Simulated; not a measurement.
Consider the following.

LaCuO$_{2}$:
```yaml
crystal:
  lattice:
    - [1.93287, 1.11594, 5.67782]
    - [-1.93287, 1.11594, 5.67782]
    - [0.00000, -2.23188, 5.67782]
  atoms:
    - { symbol: La, position: [0.50000, 0.50000, 0.50000] }
    - { symbol: Cu, position: [0.00000, 0.00000, 0.00000] }
    - { symbol: O, position: [0.10653, 0.10653, 0.10653] }
    - { symbol: O, position: [0.89347, 0.89347, 0.89347] }
```

This is the PBE-relaxed structure.

Question: All from plane-wave PAW PBE, unless another level is named. Estimate the formation energy from the elements (no fitted shifts).

Answer: -2.30 eV/atom.

Question: Next, the weight of the conduction-edge state by species (Voronoi cells)?

Answer: Cu 47 %, O 29 %, La 24 %.

Question: Give the weight of the valence-edge state by species (Voronoi cells).

Answer: Cu 60 %, O 35 %, La 5 %.

Space group R-3m. The first step of the workflow began from a Materials Project structure, measured or hypothetical; the Crystallography Open Database files this formula in space group No. 166, but the cells were not matched. Its standing as an ambient phase is unchecked. The PBE relaxation kept the symmetry of its start; its stability against distortions is not shown here. No spin polarisation was allowed. No Hubbard U is applied. The references are the lowest solids computed at this level, not always the standard phases (solids in place of the gases). Scalar-relativistic: spin–orbit coupling is off unless named, which matters more the heavier the elements.

Potentials: the later of the program's two PAW sets.
